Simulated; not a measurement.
Polymorphs of C, each relaxed with the unnamed program at the r²SCAN level (PAW):

A: Fd-3m, a = b = c = 9.5878 Å, α = β = γ = 90.00°

B: diamond (Fd-3m), a = 3.5603 Å, b = 3.5603 Å, c = 3.5603 Å, α = 90.00°, β = 90.00°, γ = 90.00°

C: Ia-3, a = 4.469 Å, b = 4.469 Å, c = 4.469 Å, α = 90.00°, β = 90.00°, γ = 90.00°

D: P6_3/mmc, a = b = 2.510 Å, c = 8.280 Å, α = β = 90.00°, γ = 120.00°

E: P4_32_12, a = 3.7957 Å, b = 3.7957 Å, c = 4.6723 Å, α = 90.00°, β = 90.00°, γ = 90.00°

Problem. Order them by energy per atom at 0 K (lowest first) at the level r²SCAN.

Solution. B (+0 meV/atom), D (+10 meV/atom), C (+729 meV/atom), E (+938 meV/atom), A (+1111 meV/atom)

Problem. Give each one's gap.

Solution. A 5.12 eV; B 4.36 eV; C 2.72 eV; D 4.80 eV; E 5.37 eV.

Typed or built starts, not in the databases checked: C; E. Graphite, the stable phase at ambient conditions, is not among the candidates; diamond is metastable there. A is a hypothetical network, diamond with a C≡C unit put into each bond. All cells were relaxed under the symmetry of their starts (and spin orders); stability against distortions was not tested throughout.

Energies hold the estimated change up to a 700 eV cutoff; steps of a few meV lie near the error of the meshes.

Potentials: the earlier of the program's two PAW sets.
